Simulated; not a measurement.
In2Au:
```yaml
crystal:
  lattice:
    - [0.00000, 4.15161, 4.15161]
    - [4.15161, 0.00000, 4.15161]
    - [4.15161, 4.15161, 0.00000]
  atoms:
    - { symbol: In, position: [0.62500, 0.62500, 0.62500] }
    - { symbol: In, position: [0.12500, 0.62500, 0.62500] }
    - { symbol: In, position: [0.62500, 0.12500, 0.62500] }
    - { symbol: In, position: [0.62500, 0.62500, 0.12500] }
    - { symbol: Au, position: [0.25000, 0.25000, 0.25000] }
    - { symbol: Au, position: [0.00000, 0.00000, 0.00000] }
```

This is the PBEsol-relaxed structure.

**Question.** All from plane-wave PAW PBEsol, unless another level is named. Estimate the formation energy from the elements (no fitted shifts).

**Answer.** 0.36 eV/atom.

**Question.** And the density of states at the Fermi level?

**Answer.** 0.43 states/eV per atom (mean over ±0.08 eV).

**Question.** Predict the gap with spin–orbit coupling.

**Answer.** none (metallic).

Space group Fd-3m (cubic Laves (MgCu2 type)). The cell is a constructed one: a structure type filled with these elements; neither database checked (COD, Materials Project) lists it. COD files the formula under space group No. 225, so this cell is another polymorph or a model. Whether it is the stable phase at ambient conditions was not checked. Symmetry was held in the PBEsol relaxation; whether a distortion lowers the energy is not shown. The references are the lowest solids computed at this level, not always the standard phases. Scalar-relativistic: spin–orbit coupling is off unless named, which matters more the heavier the elements.

Potentials: the earlier of the program's two PAW sets. The files were generated under PBE; for other functionals the program regenerates the frozen cores, and for LDA and PBEsol the local potential too.
